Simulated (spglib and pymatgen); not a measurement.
**Cs$_{3}$Sb in Fm-3m**

```cif
data_Cs12Sb4
_chemical_formula_sum 'Cs12 Sb4'
_space_group_name_H-M_alt 'Fm-3m'
_space_group_IT_number 225
_space_group_name_Hall '-F 4 2 3'
_cell_length_a 9.24556
_cell_length_b 9.24556
_cell_length_c 9.24556
_cell_angle_alpha 90.000
_cell_angle_beta 90.000
_cell_angle_gamma 90.000
loop_
_atom_site_label
_atom_site_type_symbol
_atom_site_symmetry_multiplicity
_atom_site_Wyckoff_symbol
_atom_site_fract_x
_atom_site_fract_y
_atom_site_fract_z
_atom_site_occupancy
Cs1 Cs 8 c 0.25000 0.25000 0.25000 1
Cs2 Cs 4 b 0.50000 0.50000 0.50000 1
Sb1 Sb 4 a 0.00000 0.00000 0.00000 1
```

**Question.** What layers does a cut along (111) meet, and what is the surface unit cell?

**Answer.** Surface mesh 6.538 Å × 6.538 Å, angle 120.0°, area 37.01 Å². The stacking repeats (up to a lateral shift) every 5.338 Å. Layers (atoms within 0.1 Å grouped), per mesh:

| layer | height (Å) | atoms | gap to next (Å) |
|---|---|---|---|
| 1 | 0.00 | Cs | 1.33 |
| 2 | 1.33 | Cs | 1.33 |
| 3 | 2.67 | Sb | 1.33 |
| 4 | 4.00 | Cs | 1.33 |

The structure is the DFT-relaxed one (GGA, GGA+U or r2SCAN) of Materials Project entry mp-10378. Analysis: spglib and pymatgen, 0.01 Å.
